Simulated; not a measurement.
Relaxed VN (rock salt):

```yaml
crystal:
  lattice:
    - [0.00000, 2.05840, 2.05840]
    - [2.05840, 0.00000, 2.05840]
    - [2.05840, 2.05840, 0.00000]
  atoms:
    - { symbol: N, position: [0.00000, 0.00000, 0.00000] }
    - { symbol: V, position: [0.50000, 0.50000, 0.50000] }
```

Scan: atom 2 (V, nearest neighbour N at 2.058 Å; its periodic images, 2.9 Å or more away, move with it) is displaced along Cartesian [110], direction (0.707, 0.707, 0.000) in Cartesian axes, by s. The other atoms stay.

All values below come from PBE (plane waves to 420 eV, PAW, scalar-relativistic). k mesh 16×16×16 (Γ-centred), Fermi-Dirac smearing 0.05 eV. E stands for the smeared free energy. With partly filled bands, energies and forces of such displacements shift with the k mesh and the smearing. VN is run without spin polarisation. VN was relaxed with its symmetry unable to fall. ΔE is measured from the undisplaced structure. The last digit holds for this mesh only.

| s (Å) | ΔE (meV/cell) |
|---|---|
| -0.410 | withheld |
| -0.328 | 390.2 |
| -0.246 | 202.1 |
| -0.164 | 79.9 |
| -0.082 | 17.6 |
| 0.000 | 0.0 |
| 0.082 | 17.6 |
| 0.164 | 79.9 |
| 0.246 | 202.1 |
| 0.328 | 390.2 |
| 0.410 | withheld |

Problem. Fit an even polynomial form (powers 2, 4, 6) to the given rows and predict ΔE at s = 0.410.

Solution. Least squares on the 9 given rows: ΔE = (2560)·s² + (16720)·s⁴ + (-63290)·s⁶, in meV/cell with s in Å; root-mean-square residual 0.19 meV/cell. At 0.410 the fit gives 602.2 meV/cell; the calculation gives 650.7 meV/cell, so the extrapolation is off by -48.5 (-7.5 %). The quadratic term alone would give 430.3 meV/cell.

(For displaced atoms, the force is minus the slope of the energy, and its curvature is a force constant, which sets phonon frequencies.)
